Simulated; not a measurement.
# Molecular dynamics of ThRh2Ge2 in the ThCr2Si2-type structure

The computed numbers are results of PBEsol, scalar-relativistic (no spin polarisation) in a plane-wave PAW code at 420 eV, Γ-centred 4×4×4 mesh, 0.05 eV Gaussian smearing; PAW files: the program's generated set soft_2.

The start was a prototype's sites filled with these elements; the Crystallography Open Database holds the compound in this structure.

A 1×1×2 supercell of the relaxed crystal (10 atoms) starts from its ideal positions with Maxwell–Boltzmann velocities for 600 K; NVT with a Langevin thermostat, time step 3.0 fs.

```yaml
crystal:
  lattice:
    - [-2.0692768881, 2.0692768881, 5.1720992562]
    - [2.0692768881, -2.0692768881, 5.1720992562]
    - [4.1385537762, 4.1385537762, -10.3441985124]
  atoms:
    - { symbol: Th, position: [0.0, 0.0, 0.0] }
    - { symbol: Rh, position: [0.75, 0.25, 0.25] }
    - { symbol: Rh, position: [0.25, 0.75, 0.25] }
    - { symbol: Ge, position: [0.3785458666, 0.3785458666, 0.0] }
    - { symbol: Ge, position: [0.6214541334, 0.6214541334, 0.0] }
    - { symbol: Th, position: [0.0, 0.0, 0.5] }
    - { symbol: Rh, position: [0.75, 0.25, 0.75] }
    - { symbol: Rh, position: [0.25, 0.75, 0.75] }
    - { symbol: Ge, position: [0.3785458666, 0.3785458666, 0.5] }
    - { symbol: Ge, position: [0.6214541334, 0.6214541334, 0.5] }
basis:
  ecutwfc: 420
  ecutrho_ratio: 4
kpoints:
  mp_grid: { grid: [4, 4, 4] }
hamiltonian:
  xc: pbesol
scf:
  occupations: { method: gaussian, width: 0.05 }
output:
  forces: true
  stress: true
  eigenvalues: true
md:
  timestep: 3.0
  n_steps: 40
  ensemble: nvt_langevin
  temperature: 600
  initial_velocities: maxwell_boltzmann
  seed: 180424
```

Launched as:
```sh
dft run input.yaml --threads 8 --pin off --max-ram 12288MiB --backend cpu --events-out ev --progress --plain --runs-dir out
```

How do temperature, potential energy and pressure develop over the first steps?

Kinetic energy flows into the lattice: the temperature goes from 540 K to a minimum of 179 K at 48 fs and stands at 725 K after 120 fs, with the potential energy 87 meV/atom over the start. Starting from the bottom of their wells, the modes swing together and trade kinetic for potential energy, and the thermostat adds or takes energy besides: kinetic plus potential energy has changed by 111 meV/atom at the last step. On so few atoms its random kicks make the temperature jump from step to step. The run is far too short for thermal averages. The temperature counts 3N degrees of freedom, and the pressure holds the kinetic part.

```csv
t (fs),T (K),E_pot − E_pot(0) (meV/atom),P (GPa),rms shift (Å)
0.0,540,0.0,0.42,0.000
12.0,523,11.5,0.35,0.047
24.0,448,40.6,0.86,0.087
36.0,382,70.0,1.67,0.119
48.0,179,91.0,2.46,0.138
60.0,516,83.7,2.83,0.138
72.0,794,63.7,2.85,0.132
84.0,828,57.2,2.92,0.138
96.0,937,72.3,3.38,0.155
108.0,818,87.6,3.51,0.172
120.0,725,87.4,3.21,0.192
```

Positions (Å) and forces (eV/Å) at t = 84.0 fs:

```xyz
10
Lattice="-2.069 2.069 5.172 2.069 -2.069 5.172 4.139 4.139 -10.344" Properties=species:S:1:pos:R:3:forces:R:3 pbc="T T T"
Th   -0.014    0.035    0.003    0.019   -0.412    0.021
Rh   -0.135    1.903    2.733    1.224    1.126   -0.798
Rh    2.063   -0.037    2.566   -0.831    0.544   -0.163
Ge   -0.034   -0.121    3.972   -0.404    0.533    0.582
Ge   -0.058   -0.020    6.483   -0.388   -0.222   -0.419
Th    1.923    1.920   -5.131    0.622    0.724   -0.127
Rh    2.000    4.169   -2.499    0.280   -1.010   -0.761
Rh    4.111    2.039   -2.684   -0.541   -0.053    1.067
Ge    2.017    2.023   -1.360    0.689    0.074    0.790
Ge    2.095    2.143    1.218   -0.669   -1.304   -0.193
```

For elements this heavy, spin–orbit coupling would shift levels and gaps; it isn't included here. The k-mesh is coarse, so small energy differences aren't converged.

Cost: the run behind this (10 atoms in its input) took 6.2 min of wall time on 8 threads (processor not recorded). The program was a development build.
